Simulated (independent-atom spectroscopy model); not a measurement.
**X-ray reflectivity of Rh / Al₂O₃**

Simulated: specular X-ray reflectivity by Parratt recursion with Névot-Croce roughness and Henke factors; no beam divergence or background; θ is the grazing angle of incidence, not 2θ. Photon energy 8047.8 eV; layers from the top.

```csv
layer,density (g/cm³),thickness (nm),roughness of its top (nm)
Rh,11.74,5.9,0.71
Al₂O₃,3.95,substrate,0.64
```

```csv
θ (°),log₁₀ R
0.1,-0.02
0.15,-0.03
0.2,-0.04
0.25,-0.05
0.3,-0.11
0.35,-0.20
0.4,-0.30
0.45,-0.42
0.5,-0.58
0.55,-0.77
0.6,-0.99
0.65,-1.26
0.7,-1.58
0.75,-1.96
0.8,-2.44
0.85,-3.05
0.9,-3.39
0.95,-3.10
1,-2.89
1.05,-2.80
1.1,-2.78
1.15,-2.82
1.2,-2.91
1.25,-3.04
1.3,-3.22
1.35,-3.44
1.4,-3.72
1.45,-4.09
1.5,-4.59
1.55,-5.34
1.6,-5.40
1.65,-4.92
1.7,-4.67
1.75,-4.56
1.8,-4.53
1.85,-4.56
1.9,-4.64
1.95,-4.76
2,-4.92
2.05,-5.12
2.1,-5.38
2.15,-5.72
2.2,-6.17
2.25,-6.91
```

The reflectivity stays below one half from 0.45° on. Away from its ends the grid shows 2 minima deeper than 0.02 in log₁₀ R, and log₁₀ R is -6.9 at 2.25°.
